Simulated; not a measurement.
One crystal and one scan (energy against volume) at two levels, PBE-D3(BJ) (plane waves to 420 eV, PAW, scalar-relativistic) and r2SCAN+rVV10 (plane waves to 500 eV, PAW, scalar-relativistic), each from its own relaxed cell and on its own mesh. The cell shown is that of PBE-D3(BJ).

TiS2 (CdI2 type)

```yaml
crystal:
  lattice:
    - [3.36050, 0.00000, 0.00000]
    - [-1.68025, 2.91028, 0.00000]
    - [0.00000, 0.00000, 5.52286]
  atoms:
    - { symbol: Ti, position: [0.00000, 0.00000, 0.00000] }
    - { symbol: S, position: [0.33333, 0.66667, 0.25856] }
    - { symbol: S, position: [0.66667, 0.33333, 0.74144] }
```

E(V) scan at fixed shape, V₀ the volume above. The atoms relax within the cell's symmetry.

E stands for the smeared free energy. The PAW data are the program's earlier set. TiS2 is run without spin polarisation. TiS2 was relaxed with its symmetry unable to fall. With the shape held, the modulus is that of even scaling; a crystal free to change shape is softer. Percentages come from the unrounded values. Both scans cover V/V₀ from 0.940 to 1.060.

Results of PBE-D3(BJ):

| Property | Result |
|---|---|
| Lattice constant a (Å) | 3.360 |
| Lattice constant c (Å) | 5.523 |
| Relaxed volume (Å³/atom) | 18.00 |
| Pressure derivative B₀′ (fit) | 4.3 |

Q: What does r2SCAN+rVV10 give for the same quantities?

A: 
| quantity | r2SCAN+rVV10 | PBE-D3(BJ) − r2SCAN+rVV10 |
|---|---|---|
| Lattice constant a (Å) | 3.410 | -0.050 (-1.5 %) |
| Lattice constant c (Å) | 5.742 | -0.219 (-3.8 %) |
| Relaxed volume (Å³/atom) | 19.28 | -1.28 (-6.6 %) |
| Pressure derivative B₀′ (fit) | 3.9 | +0.4 (+9 %) |

PBE-D3(BJ) gives the higher value for: pressure derivative B₀′. PBE-D3(BJ) gives the lower value for: lattice constant a; lattice constant c; relaxed volume. (PBE-D3(BJ)) At this level the bands of TiS2 touch or barely overlap. Neither level is exact: the differences show how much the result hangs on the functional.

(Under strain, the slope of the energy per volume gives the stress and its curvature an elastic modulus.)
